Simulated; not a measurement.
**Cu3HO, first-principles data**

Cu₃HO:
```xyz
5
Lattice="3.8670 0.0000 0.0000 0.0000 3.8670 0.0000 0.0000 0.0000 3.8670" Properties=species:S:1:pos:R:3 pbc="T T T"
Cu     0.0000     1.9335     1.9335
Cu     1.9335     0.0000     1.9335
Cu     1.9335     1.9335     0.0000
H      0.0000     0.0000     0.0000
O      1.9335     1.9335     1.9335
```

Space group Pm-3m (No. 221), anti-perovskite; conventional cell a = b = c = 3.867 Å, α = β = γ = 90.00°.

Method: r²SCAN (plane waves, PAW). Geometry: relaxed at this level of theory. Other levels are named where they apply.

**Cell and energy**

```json
{
 "volume_per_atom": "11.57 Å³",
 "density": "5.96 g/cm³",
 "Formation energy from the elements (no fitted shifts)": "0.33 eV/atom"
}
```

**Electronic structure**

```json
{
 "band_gap": "0.07 eV (direct)",
 "valence_band_maximum": "at X",
 "conduction_band_minimum": "at X (3 equivalent valleys)",
 "HSE06 gap on the r²SCAN cell": "0.89 eV"
}
```

**Magnetism**

```json
{
 "magnetic_order": "non-magnetic (starting moments vanished)"
}
```

**Mechanics**

```json
{
 "Bulk modulus (Birch–Murnaghan fit)": "107 GPa",
 "Pressure derivative B′": "4.6",
 "Elastic constants (relaxed ions, GPa)": "C11 = 158, C12 = 82.2, C44 = -0.3",
 "mechanical_stability": "marginal (the smallest eigenvalue of C is near zero)"
}
```

**Charges**

```json
{
  "bader_charges": "Cu +0.54, H -0.42, O -1.21 e"
}
```

The start of the workflow was typed in or built on a structure type; neither database checked (COD, Materials Project) lists it. Whether it is the stable phase at ambient conditions was not checked. The cell was relaxed with r²SCAN under the symmetry of its start; whether a distortion lowers the energy is not shown. The workflow began spin-polarised and lost its moments. The volume moved by 28 % from the start of the relaxation. Its formation energy is positive at this level, so the cell may be metastable or incomplete. No Hubbard U is applied. The references are the lowest solids computed at this level, not always the standard phases (solids in place of the gases).

Potentials: the earlier of the program's two PAW sets. The files were generated under PBE; for other functionals the program regenerates the frozen cores, and for LDA and PBEsol the local potential too.
